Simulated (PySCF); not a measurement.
A molecule has these computed properties:

- mean static polarisability (PBE/def2-TZVPD, PySCF; gas phase, geometry r2SCAN-D4/def2-TZVP): 61.3 bohr³
- highest occupied level (ωB97X/def2-TZVPD, PySCF; gas phase, geometry r2SCAN-D4/def2-TZVP): -10.77 eV
- highest occupied level (r2SCAN/def2-TZVPD, PySCF; gas phase, geometry B3LYP-D3(BJ)/def2-TZVP): -7.30 eV
- dipole moment (PBE/def2-TZVPD, PySCF; gas phase, geometry r2SCAN-D4/def2-TZVP): 0.00 D
- mean static polarisability (r2SCAN/def2-TZVPD, PySCF; gas phase, geometry B3LYP-D3(BJ)/def2-TZVP): 58.2 bohr³
- dipole moment (ωB97X/def2-TZVPD, PySCF; gas phase, geometry r2SCAN-D4/def2-TZVP): 0.00 D
- dipole moment (B3LYP/def2-TZVPD, PySCF; gas phase, geometry B3LYP-D3(BJ)/def2-TZVP): 0.00 D
- mean static polarisability (ωB97X/def2-TZVPD, PySCF; gas phase, geometry r2SCAN-D4/def2-TZVP): 55.2 bohr³
- orbital gap (ωB97X/def2-TZVPD, PySCF; gas phase, geometry r2SCAN-D4/def2-TZVP): 10.49 eV

Which substance is it?
(A) ClTl (SMILES [Cl][Tl])
(B) ClSn (SMILES [Cl][Sn], multiplicity 2)
(C) CaCl (SMILES [Cl][Ca], multiplicity 2)
(D) CaCl2 (SMILES [Cl][Ca][Cl])

D, CaCl2 (SMILES [Cl][Ca][Cl]). The others differ: ClSn (SMILES [Cl][Sn], multiplicity 2) has dipole moment 2.93 D (ωB97X/def2-TZVPD, PySCF; gas phase, geometry B3LYP-D3(BJ)/def2-TZVP) and dipole moment 2.55 D (PBE/def2-TZVPD, PySCF; gas phase, geometry B3LYP-D3(BJ)/def2-TZVP); CaCl (SMILES [Cl][Ca], multiplicity 2) has dipole moment 4.20 D (B3LYP/def2-TZVPD, PySCF; gas phase, geometry PBE0-D3(BJ)/def2-TZVPD) and dipole moment 3.86 D (PBE/def2-TZVPD, PySCF; gas phase, geometry PBE0-D3(BJ)/def2-TZVPD); ClTl (SMILES [Cl][Tl]) has dipole moment 4.75 D (B3LYP/def2-TZVPD, PySCF) and dipole moment 4.55 D (PBE/def2-TZVPD, PySCF; gas phase, geometry B3LYP-D3(BJ)/def2-TZVP).
